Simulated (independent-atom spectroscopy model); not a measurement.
# Electron backscattering and penetration of Sc₂CdSe₄

Material: Sc₂CdSe₄, density 4.782 g/cm³ (from a DFT-relaxed cell). Monte Carlo simulation with 6000 electron tracks, free-atom Dirac elastic cross sections and the Joy-Luo stopping power; no straggling, secondaries or channelling.

Input settings:

```yaml
task: "sem"
elements: ["Sc", "Cd", "Se"]
counts: [2, 1, 4]
density: 4.782   # g/cm^3
beam_energy: [2, 30, 50]   # keV
tilt: 45   # deg
```

Beam tilt 45° from the normal.

```
beam (keV)  backscatter coefficient  mean exit energy / beam energy  depth holding 99 % of tracks (nm)  median deposition depth (nm)  radius holding 90 % of exits (nm)
         2                     0.42                            0.71                                 53                            13                                 29
        30                     0.46                            0.76                               3600                          1000                               2200
        50                     0.44                            0.75                               8700                          2400                               5200
```

Run: 2.5 s of CPU time on 1 thread of Intel(R) Xeon(R) Processor @ 2.60GHz (shared host), peak memory 0.87 GiB.
